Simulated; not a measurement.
The relaxed structure here is a generated cell of AlFe: the first start was made by a random draw of sites in a space group, and the end was not matched to a known phase here, so it may be hypothetical. Known forms of AlFe include space group No. 221.

A relaxed structure of AlFe. The numbers are results of PBEsol (plane waves to 420 eV, PAW, scalar-relativistic), not measurements.

```xyz
4
Lattice="4.2853 0.0000 0.0000 -2.1426 3.7111 0.0000 0.0000 0.0000 4.3523" Properties=species:S:1:pos:R:3 pbc="T T T"
Al     0.0000     2.4741     2.1761
Al     2.1426     1.2370     2.1761
Fe     0.0000     0.0000     0.0000
Fe     0.0000     0.0000     2.1761
```

Problem. Determine the symmetry and give the standard cell with its independent sites.

Solution. Space group P6/mmm (No. 191); a = 4.2853 Å, b = 4.2853 Å, c = 4.3523 Å, α = 90.00°, β = 90.00°, γ = 120.00°

```csv
atom,site,symmetry,x,y,z
Al,2d,-6m2,0.3333,0.6667,0.5000
Fe,1a,6/mmm,0.0000,0.0000,0.0000
Fe,1b,6/mmm,0.0000,0.0000,0.5000
```

Problem. Give the shortest distances between elements (the closest pairs, up to four, under 3.6 Å).

Solution. Fe–Fe 2.18 Å; Al–Fe 2.47 Å; Al–Al 2.47 Å.

The volume per atom is 17.30 Å³, the band gap is no gap (metallic) and the density of states at the Fermi level is about 1.1 states/eV/atom (0.05 eV Fermi–Dirac broadening, 13×13×11 k-mesh). The magnetic moment comes out as net 1.00 μB/atom, ferromagnetic.

Spin state reached: ferromagnetic (net 1.00 μB/atom), from parallel starting moments; other spin orders were not run from this start.

The run could not lose the symmetry of its start, so the end can be a saddle point.

All atoms sit on sites fixed by symmetry, so only the cell could relax.
